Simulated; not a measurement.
AlB₂:
```cif
data_AlB2
_chemical_formula_sum 'Al1 B2'
_space_group_name_H-M_alt 'P6/mmm'
_space_group_IT_number 191
_space_group_name_Hall '-P 6 2'
_cell_length_a 3.00916
_cell_length_b 3.00916
_cell_length_c 3.28022
_cell_angle_alpha 90.000
_cell_angle_beta 90.000
_cell_angle_gamma 120.000
loop_
_atom_site_label
_atom_site_type_symbol
_atom_site_symmetry_multiplicity
_atom_site_Wyckoff_symbol
_atom_site_fract_x
_atom_site_fract_y
_atom_site_fract_z
_atom_site_occupancy
Al1 Al 1 a 0.00000 0.00000 0.00000 1
B1 B 2 d 0.33333 0.66667 0.50000 1
```

Relaxed with PBE.

### Question
Decompose the optical modes at the zone centre into irreducible representations, and say which are infrared and Raman allowed.

### Answer
Point group 6/mmm: Γ_opt = A2u + B1g + E1u + E2g. Infrared: A2u, E1u. Raman: E2g.

### Question
Assign frequencies (DFPT, PBE (plane waves, PAW)).

### Answer
E1u 286, A2u 416, B1g 489, E2g 958 cm⁻¹.

Subscripts of B labels follow the axes of the standard setting.

The PBE relaxation kept the symmetry of its start; phonons on a q-mesh show no instability. As this level gives no gap, phonon frequencies hold no LO–TO term and depend on the k-mesh and smearing (Fermi–Dirac, 0.1 eV here).

Potentials: the later of the program's two PAW sets.
